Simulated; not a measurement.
NbAg:
```xyz
2
Lattice="0.0000 2.6906 2.6906 2.6906 0.0000 2.6906 2.6906 2.6906 0.0000" Properties=species:S:1:pos:R:3 pbc="T T T"
Ag     0.0000     0.0000     0.0000
Nb     2.6906     2.6906     2.6906
```

Relaxed with PBEsol. Special points in fractions of this cell's reciprocal vectors: Γ (0.000, 0.000, 0.000); X (0.500, 0.000, 0.500); U (0.625, 0.250, 0.625); K (0.375, 0.375, 0.750); L (0.500, 0.500, 0.500); W (0.500, 0.250, 0.750).

Q: List the band energies nearest the Fermi level at these points for PBEsol with spin–orbit coupling (plane waves, PAW).

A: In eV from the Fermi level; about four levels below and three above (degenerate sets whole), none deeper than 8.9 eV; points with the same levels are listed once.

```csv
k,below,above
Γ,-5.70 -5.70 -5.70 -5.70 -5.52 -5.52,1.00 1.00 1.00 1.00
X,-3.72 -3.72 -0.55 -0.55,0.44 0.44 1.73 1.73
U,-0.70 -0.70 -0.49 -0.49,0.67 0.67 1.51 1.51
L,-0.91 -0.91 -0.90 -0.90,1.27 1.27 1.33 1.33
W,-0.43 -0.43 -0.41 -0.41,1.76 1.76 3.31 3.31
```

Space group Fm-3m (rock salt). The start of the workflow was typed in or built on a structure type; neither database checked (COD, Materials Project) lists it. Whether it is the stable phase at ambient conditions was not checked. Symmetry was held in the PBEsol relaxation. At this level the phase is mechanically unstable. No spin polarisation was allowed. Its formation energy is positive at this level, so the cell may be metastable or incomplete.

Potentials: the earlier of the program's two PAW sets. The files were generated under PBE; for other functionals the program regenerates the frozen cores, and for LDA and PBEsol the local potential too.
